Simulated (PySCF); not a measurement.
A molecule has these computed properties:

```
Item                                                                                               Value
--------------------------------------------------------------------------------------------  ----------
highest occupied level (B3LYP/def2-TZVP, PySCF; gas phase, geometry PBE-D3(BJ)/def2-SVP)        -6.81 eV
mean static polarisability (PBE/def2-TZVP, PySCF; gas phase, geometry PBE-D3(BJ)/def2-SVP)    56.0 bohr³
dipole moment (PBE/def2-TZVP, PySCF; gas phase, geometry PBE-D3(BJ)/def2-SVP)                     2.33 D
dipole moment (B3LYP/def2-TZVP, PySCF; gas phase, geometry PBE-D3(BJ)/def2-SVP)                   2.57 D
orbital gap (B3LYP/def2-TZVP, PySCF; gas phase, geometry PBE-D3(BJ)/def2-SVP)                    4.63 eV
orbital gap (PBE/def2-TZVP, PySCF; gas phase, geometry PBE-D3(BJ)/def2-SVP)                      3.03 eV
mean static polarisability (B3LYP/def2-TZVP, PySCF; gas phase, geometry PBE-D3(BJ)/def2-SVP)  54.8 bohr³
highest occupied level (PBE/def2-TZVP, PySCF; gas phase, geometry PBE-D3(BJ)/def2-SVP)          -5.94 eV
```

Problem. To which candidate do these values belong?
A. CH5ClF2Si2 (SMILES FC[Si@](F)([SiH3])Cl)
B. C4H5FO2 (SMILES C[C@H]1OC=C(F)O1)
C. C5H4F2 (SMILES FC1(F)C=CC=C1)
D. C5H4BF (SMILES C#C[C@@H]1C=CB1F)

Solution. C, C5H4F2 (SMILES FC1(F)C=CC=C1). The others differ: CH5ClF2Si2 (SMILES FC[Si@](F)([SiH3])Cl) has orbital gap 5.62 eV (PBE/def2-TZVP, PySCF; gas phase, geometry B3LYP-D3(BJ)/def2-SVP) and highest occupied level -7.04 eV (PBE/def2-TZVP, PySCF; gas phase, geometry B3LYP-D3(BJ)/def2-SVP); C4H5FO2 (SMILES C[C@H]1OC=C(F)O1) has dipole moment 1.31 D (PBE/def2-TZVP, PySCF) and orbital gap 4.56 eV (PBE/def2-TZVP, PySCF); C5H4BF (SMILES C#C[C@@H]1C=CB1F) has orbital gap 3.70 eV (PBE/def2-TZVP, PySCF; gas phase, geometry B3LYP-D3(BJ)/def2-SVP) and orbital gap 5.49 eV (B3LYP/def2-TZVP, PySCF; gas phase, geometry B3LYP-D3(BJ)/def2-SVP).
